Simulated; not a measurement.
Formation energies at 0 K from PBE in a plane-wave PAW code, against the elements in the same set-up, with no fitted corrections:

```json
[
 {"phase": "Li3Au, Fm-3m (Li on 8c, Li on 4b, Au on 4a)", "ΔH_f (eV/atom)": "-0.408"},
 {"phase": "LiAu3, Cu3Au type", "ΔH_f (eV/atom)": "-0.368"}
]
```

Q: Is LiAu, CsCl type stable against these phases and the elements? Estimate its formation energy too.

A: Its ΔH_f is -0.544 eV/atom. The lowest competing mixture is 0.50 LiAu3 + 0.50 Li3Au (fractions of atoms) at -0.388 eV/atom, so it lies 156 meV/atom below it and is stable within this set. The full set behind this holds at least three quarters of the ordered compounds of these elements in the selection from the Crystallography Open Database that was checked; others could change the result.

Standing as an ambient phase not checked: LiAu, CsCl type; Li3Au, Fm-3m (Li on 8c, Li on 4b, Au on 4a); LiAu3, Cu3Au type. All cells were relaxed under the symmetry of their starts (and spin orders); stability against distortions was not tested throughout. Scalar-relativistic: spin–orbit coupling is off unless named, which matters more the heavier the elements.

Potentials: the later of the program's two PAW sets.

Formation energies count from the lowest solids of the elements computed at the same level, not from gases.
